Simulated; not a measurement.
Ga₃Mo (Cu3Au type, Pm-3m) at seven volumes, PBEsol (plane waves, PAW), scaled uniformly. One row is withheld.

| V (Å³/atom) | P (GPa) |
|---|---|
| 13.602 | 15.84 |
| 14.051 | 9.59 |
| 14.499 | 4.41 |
| 14.948 | 0.00 |
| 15.396 | -3.79 |
| 15.844 | ? |
| 16.293 | -9.61 |

Question: Fit the shown pressures and predict the withheld one.

Answer: P = (3/2)B₀(x^(7/2) − x^(5/2))[1 + (3/4)(B′ − 4)(x − 1)] with x = (V₀/V)^(2/3). Least squares on the six rows gives V₀ = 14.945 Å³/atom, B₀ = 135 GPa, B′ = 4.57. At V = 15.844, x = 0.9618 and P = -6.90 GPa. The run itself gave -6.98 GPa.

A made-up cell: these elements were put on the sites of a structure type; neither database checked (COD, Materials Project) lists it. Its standing as an ambient phase is unchecked. Symmetry was held in the PBEsol relaxation. At this level the phase is mechanically unstable. No spin polarisation was allowed.

Potentials: the earlier of the program's two PAW sets. The files were generated under PBE; for other functionals the program regenerates the frozen cores, and for LDA and PBEsol the local potential too.
